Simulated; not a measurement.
# A decomposition energy, worked out: HfSi3O8

These are results of DFT PBE, scalar-relativistic, plane waves, PAW, not measurements. Settings: cutoff 420 eV, Γ-centred meshes spaced at most about 0.3 Å⁻¹ (2π included), Gaussian smearing. No spin polarisation.

Formation energies are uncorrected and refer to the elements' standard structures at the same level (O₂ as a molecule).

Temperature and zero-point effects are left out. These runs have no spin–orbit coupling, which can matter for Hf.

A trial structure of HfSi3O8 (reached from: Hf and Si ordered on rutile sites; relaxed: space group Cmmm (No. 65), a = 6.086 Å, b = 6.345 Å, c = 5.732 Å) has a formation energy of -2.643 eV/atom. At its composition the lowest mixture among the elements and 10 reference phases computed alike (known compounds that weren't computed, and may change it: SiO3) consists of these:

| phase | source | ΔE_f (eV/atom) |
| --- | --- | --- |
| SiO2 (I-42d) | COD | -2.786 |
| HfSiO4 (I4_1/amd) | COD | -3.138 |

Q: Write the balanced decomposition and find its energy per atom, per formula unit and per mole of formula units.

A: Balancing Hf, Si and O gives HfSi3O8 → 2 SiO2 + HfSiO4. The left side holds 12 atoms, and the products take 6/12 (SiO2) and 6/12 (HfSiO4) of them. The mixture therefore lies at 6/12 × (-2.786) + 6/12 × (-3.138) = -2.962 eV/atom. The reaction energy is -2.962 − (-2.643) = -0.319 eV/atom. Times 12 atoms that is -3.828 eV per HfSi3O8, and times 96.485 it is -369 kJ per mole of HfSi3O8. Decomposition is downhill, so the trial structure is unstable against this mixture.
